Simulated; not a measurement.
BiTe at a changed volume — field gradients at the nuclei

The cell is an entry of the Crystallography Open Database (COD), relaxed with PBE at fixed cell and then changed (volume scaled by 1.02, ions relaxed).

Space group P-3m1 (No. 164); a = 4.4513, c = 24.2093 Å, γ = 120.00°.

| site | Wyckoff | site symmetry | x | y | z |
| --- | --- | --- | --- | --- | --- |
| Bi1 | 2c | 3m. | 0.0000 | 0.0000 | 0.1254 |
| Bi3 | 2d | 3m. | 0.3333 | 0.6667 | 0.2912 |
| Bi5 | 2d | 3m. | 0.6667 | 0.3333 | 0.4653 |
| Te7 | 2d | 3m. | 0.3333 | 0.6667 | 0.0550 |
| Te9 | 2d | 3m. | 0.6667 | 0.3333 | 0.2088 |
| Te11 | 2c | 3m. | 0.0000 | 0.0000 | 0.3624 |

One atom of each set is listed.

All values are calculated (DFT, PBE, plane waves and PAW, scalar-relativistic, 420 eV cutoff, Γ-centred 11×11×2 k-points, Fermi–Dirac smearing 0.05 eV), not measured.

C_Q = eQV_zz/h, which is 24.18 MHz for Q = 1 b and V_zz = 10²¹ V/m²; η = (V_xx − V_yy)/V_zz.

209Bi: I = 9/2, Q = -516.0 mb. Q values from Pyykkö, Mol. Phys. 116, 1328 (2018).

Task: Give the quadrupolar parameters of the distinct sites.

Result: 

| site | atoms | first shell | V_zz (10²¹ V/m²) | η | C_Q (MHz) |
| --- | --- | --- | --- | --- | --- |
| Bi1 | 2 | 6 Te at 3.08–3.27 Å | 0.23 | 0.00 | -2.90 |
| Bi3 | 2 | 6 Te at 3.09–3.25 Å | 2.04 | 0.00 | -25.5 |
| Bi5 | 2 | 3 Bi at 3.07 Å, 3 Te at 3.58 Å | 5.62 | 0.00 | -70.1 |
| Te7 | 2 | 3 Bi at 3.08 Å, 3 Te at 3.70 Å | -2.55 | 0.00 | – |
| Te9 | 2 | 6 Bi at 3.25–3.27 Å | 7.53 | 0.00 | – |
| Te11 | 2 | 6 Bi at 3.09–3.58 Å | -0.42 | 0.00 | – |

An axis of threefold or higher order runs through Bi1, Bi3, Bi5, Te7, Te9 and Te11, so V_zz lies along it and η is zero.

Te has no stable isotope with a ground-state quadrupole moment in the table, so no C_Q is given.

Spin–orbit coupling is left out, which by the program's warning shifts gradients at and beside heavy atoms such as Bi by some per cent, and by up to a factor of two. With a gap of 0.12 eV under a smearing of 0.05 eV the band edges are partly filled, so small gradients can hang on the smearing and the k-mesh.

Timing: the run behind this (12 atoms in its input) needed 66 s (wall time) on 4 threads of Intel Xeon Platinum 8259CL (Skylake/Cascade Lake), with a peak memory of 2.1 GiB. Command: `dft run input.yaml --threads 4 --pin off --max-ram 8192MiB --backend cpu --events-out ev --progress --plain --runs-dir out`. The host was shared, and the program was a development build.
